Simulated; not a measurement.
## MgV2PbO2F8, one structure, two calculations

Cell: a Materials Project structure (computed, not necessarily an observed phase).

```
Mg V Pb O F
1.0
     5.16223    0.00000    0.00000
    -0.06468    5.81814    0.00000
    -1.94354   -1.82699    6.72204
Mg V Pb O F
1 2 1 2 8
Cartesian
  2.9661 -0.0199 2.8374
  0.4457 0.7047 5.1211
  2.7322 3.2825 1.6463
  3.2326 3.7732 6.3800
  1.3365 0.7683 3.7230
  2.2655 3.5705 3.1998
  1.0589 -0.9819 5.7875
  1.8979 5.0798 1.1726
  -1.1930 -0.2279 4.5388
  4.2632 4.5705 1.8885
  -0.6553 2.2815 5.0565
  3.6527 1.5731 1.9148
  1.6703 1.6359 6.3815
  1.4358 2.4062 0.4876
```

Atoms are numbered from 1 in the order listed; like atoms form one site, named after its first atom.

First run. Computed with an electronic-structure code: DFT, PBE, plane waves and PAW, scalar-relativistic, collinear spin, 420 eV cutoff, Γ-centred 5×4×4 k-points, Fermi–Dirac smearing 0.02 eV. Start moments as typed (μB): 1 on each V, none on the rest.

| site | atom | V_zz (10²¹ V/m²) | η | m (μB) |
| --- | --- | --- | --- | --- |
| Mg | 1 | 0.82 | 0.74 | 0.00 |
| V2 | 2 | 5.69 | 0.88 | 0.72 |
| V3 | 3 | 2.99 | 0.73 | 0.72 |
| Pb | 4 | -15.17 | 0.67 | 0.00 |
| O5 | 5 | 1.30 | 0.28 | -0.08 |
| O6 | 6 | -2.23 | 0.66 | -0.09 |
| F7 | 7 | 9.21 | 0.42 | 0.02 |
| F8 | 8 | -7.82 | 0.85 | 0.01 |
| F9 | 9 | -7.49 | 0.96 | 0.01 |
| F10 | 10 | 7.04 | 0.62 | 0.01 |
| F11 | 11 | 10.27 | 0.37 | 0.01 |
| F12 | 12 | 8.35 | 0.50 | 0.02 |
| F13 | 13 | -7.20 | 0.82 | 0.01 |
| F14 | 14 | 7.38 | 0.91 | 0.01 |

Second run. The same atoms and settings, except that the functional is r2SCAN and the cutoff is 500 eV.

Question: Given the first result, estimate the second.

Answer: 

| site | atom | V_zz | η | change of V_zz | m (μB) |
| --- | --- | --- | --- | --- | --- |
| Mg | 1 | 0.83 | 0.72 | +0.01 | 0.00 |
| V2 | 2 | 6.56 | 0.75 | +0.87 | 0.76 |
| V3 | 3 | 3.32 | 0.54 | +0.33 | 0.77 |
| Pb | 4 | -14.56 | 0.66 | +0.61 | 0.00 |
| O5 | 5 | 1.25 | 0.59 | -0.05 | -0.12 |
| O6 | 6 | -1.87 | 0.76 | +0.36 | -0.14 |
| F7 | 7 | 9.08 | 0.42 | -0.13 | 0.02 |
| F8 | 8 | -7.62 | 0.82 | +0.20 | 0.01 |
| F9 | 9 | -7.30 | 0.97 | +0.19 | 0.01 |
| F10 | 10 | 6.88 | 0.64 | -0.16 | 0.01 |
| F11 | 11 | 10.05 | 0.37 | -0.22 | 0.01 |
| F12 | 12 | 8.17 | 0.50 | -0.18 | 0.02 |
| F13 | 13 | -6.97 | 0.81 | +0.23 | 0.01 |
| F14 | 14 | 7.27 | 0.92 | -0.11 | 0.01 |

The largest change of V_zz is on V2, from 5.69 to 6.56. In per cent, |V_zz| changes by +2 on Mg, +11 to +15 on V, -4 on Pb, -16 to -4 on O, -3 to -1 on F (all sites that start above 0.5). Where |V_zz| stays above 0.1, η moves most on O5, from 0.28 to 0.59. The absolute magnetisation of the cell goes from 2.5 to 2.7 μB.

The program didn't check the stability of this electronic state in full, so a lower one may lie near. All moments are parallel here, as the start or the cell imposes; many such compounds order antiparallel, where fields and spin densities carried over to other atoms largely cancel. The magnetic order is the one that the run reached from its start moments, not necessarily the measured one.
For the first run: The largest force is 1.5 eV/Å, so the atoms aren't at the calculated equilibrium and relaxing them would move these values. Spin–orbit coupling is left out, which by the program's warning shifts gradients at and beside heavy atoms such as Pb by some per cent, and by up to a factor of two. With a gap of 1.0 eV on this mesh, small gradients can still move by 0.1 × 10²¹ V/m² or more as the k-mesh gets denser.
For the second run: At this cell the r2SCAN pressure is -6 GPa, so with r2SCAN the cell would shrink if it were relaxed. The entry's cell may itself be off. The largest force is 2.0 eV/Å, so the atoms aren't at the calculated equilibrium and relaxing them would move these values. Spin–orbit coupling is left out, which by the program's warning shifts gradients at and beside heavy atoms such as Pb by some per cent, and by up to a factor of two.

Of two timed runs behind this (inputs of 14 atoms), the shorter needed 15 min of wall time and the longer 30 min, on one thread of Arm Neoverse N1. Launch command: `dft run input.yaml --threads 1 --pin off --max-ram 3072MiB --backend cpu --events-out ev --progress --plain --runs-dir out`. The hosts were shared, and the program was a development build.
